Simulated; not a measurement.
The relaxed structure here is a generated cell of GePd3: the first start was made by a random draw of sites in a space group, and the end was not matched to a known phase here, so it may be hypothetical.

A relaxed structure of GePd3. Space group R-3m (No. 166). All values below come from r2SCAN (plane waves to 500 eV, PAW, scalar-relativistic).

```xyz
8
Lattice="2.5813 1.4903 5.6866 -2.5813 1.4903 5.6866 0.0000 -2.9806 5.6866" Properties=species:S:1:pos:R:3 pbc="T T T"
Ge     0.0000     0.0000     4.8227
Ge     0.0000     0.0000    12.2372
Pd     0.0000    -1.4903     2.8433
Pd     1.2907     0.7452     2.8433
Pd    -1.2907     0.7452     2.8433
Pd     0.0000     0.0000     0.0000
Pd     0.0000     0.0000     9.9194
Pd     0.0000     0.0000     7.1405
```

```json
{
 "volume_per_atom": "16.41 Å³",
 "band_gap": "zero (metallic)",
 "Density of states at the Fermi level": "about 0.43 states/eV/atom (0.05 eV Fermi–Dirac broadening, 11×11×11 k-mesh)",
 "shortest_distances": "Ge–Pd 2.32 Å; Pd–Pd 2.58 Å; Ge–Ge 3.45 Å",
 "k-mesh": "11×11×11"
}
```

Band energies at high-symmetry points (eV from the Fermi level; labels of this space group; no spin-orbit coupling), from −5 eV up to 5.0 eV:

| point | energies |
|---|---|
| Γ | -4.81 -4.46 -4.44 -4.44 -3.87 -3.87 -3.49 -3.49 -3.04 -3.04 -2.79 -2.79 -2.55 -2.30 -2.30 -2.30 -1.74 -1.74 -1.63 -1.12 -1.12 -0.89 -0.89 -0.84 -0.60 -0.60 -0.17 0.46 1.46 1.46 2.07 2.16 2.16 2.71 2.71 3.42 |
| T | -4.88 -4.27 -4.27 -4.14 -4.14 -3.68 -3.53 -3.53 -3.30 -3.06 -3.06 -2.29 -2.29 -2.22 -2.22 -2.06 -2.06 -1.84 -1.64 -1.56 -1.56 -1.33 -1.33 -1.32 -0.88 -0.61 -0.61 0.46 0.61 0.61 2.94 2.94 3.39 |
| H2 | -4.85 -4.68 -4.51 -4.50 -4.30 -4.29 -4.05 -3.79 -3.78 -3.50 -3.43 -3.15 -2.96 -2.91 -2.73 -2.63 -2.36 -2.29 -2.08 -1.96 -1.95 -1.78 -1.67 -1.48 -1.25 -1.19 -1.15 -0.94 -0.79 -0.67 0.18 0.35 1.68 2.78 3.31 4.53 |
| H0 | -4.85 -4.68 -4.51 -4.50 -4.30 -4.29 -4.05 -3.79 -3.78 -3.50 -3.43 -3.15 -2.96 -2.91 -2.73 -2.63 -2.36 -2.29 -2.08 -1.96 -1.95 -1.78 -1.67 -1.48 -1.25 -1.19 -1.15 -0.94 -0.79 -0.67 0.18 0.35 1.68 2.78 3.31 4.53 |
| L | -4.83 -4.64 -4.33 -4.20 -4.04 -3.77 -3.77 -3.62 -3.38 -3.36 -3.27 -3.09 -2.98 -2.79 -2.78 -2.29 -2.18 -1.98 -1.95 -1.94 -1.92 -1.71 -1.65 -1.51 -1.11 -1.10 -0.92 -0.68 -0.21 0.20 0.28 0.52 2.60 2.78 4.91 |
| S0 | -4.92 -4.71 -4.55 -4.52 -4.28 -4.17 -3.98 -3.98 -3.84 -3.58 -3.25 -3.14 -3.00 -2.99 -2.76 -2.45 -2.42 -2.18 -2.07 -2.02 -1.94 -1.71 -1.68 -1.54 -1.35 -1.13 -1.09 -1.06 -0.82 -0.36 -0.34 0.80 1.08 2.82 3.31 4.92 |
| S2 | -4.92 -4.71 -4.55 -4.52 -4.28 -4.17 -3.98 -3.98 -3.84 -3.58 -3.25 -3.14 -3.00 -2.99 -2.76 -2.45 -2.42 -2.18 -2.07 -2.02 -1.94 -1.71 -1.68 -1.54 -1.35 -1.13 -1.09 -1.06 -0.82 -0.36 -0.34 0.80 1.08 2.82 3.31 4.92 |
| F | -4.88 -4.74 -4.67 -4.42 -4.27 -3.98 -3.91 -3.83 -3.52 -3.43 -3.30 -3.27 -3.16 -3.02 -2.78 -2.51 -2.27 -2.25 -2.18 -2.06 -1.84 -1.80 -1.65 -1.48 -1.46 -1.30 -1.12 -0.96 -0.88 -0.73 0.78 1.06 2.02 2.53 3.13 4.29 4.67 |

The calculation was run without spin polarisation, so it doesn't test for magnetism.

The run could not lose the symmetry of its start, so the end can be a saddle point.
